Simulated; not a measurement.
Ge3N4 in space group Fd-3m (No. 227; Ge on 16c, Ge on 8b, N on 32e) is relaxed with r²SCAN (plane waves, PAW). What lattice parameters of the conventional cell result?

a = 8.215 Å.

Give the free coordinates with the occupied sites.

In one choice of origin and axes:

```json
[
 {"atom": "Ge", "site": "16c", "symmetry": ".-3m", "x": "0.1250", "y": "0.1250", "z": "0.1250"},
 {"atom": "Ge", "site": "8b", "symmetry": "-43m", "x": "0.5000", "y": "0.5000", "z": "0.5000"},
 {"atom": "N", "site": "32e", "symmetry": ".3m", "x": "0.3669", "y": "0.3669", "z": "0.3669"}
]
```

Is it a metal or does it have a gap at this level?

A gap of 2.68 eV.

Symmetry was held in the r²SCAN relaxation. Scalar-relativistic: spin–orbit coupling is off unless named, which matters more the heavier the elements.

Potentials: the later of the program's two PAW sets.
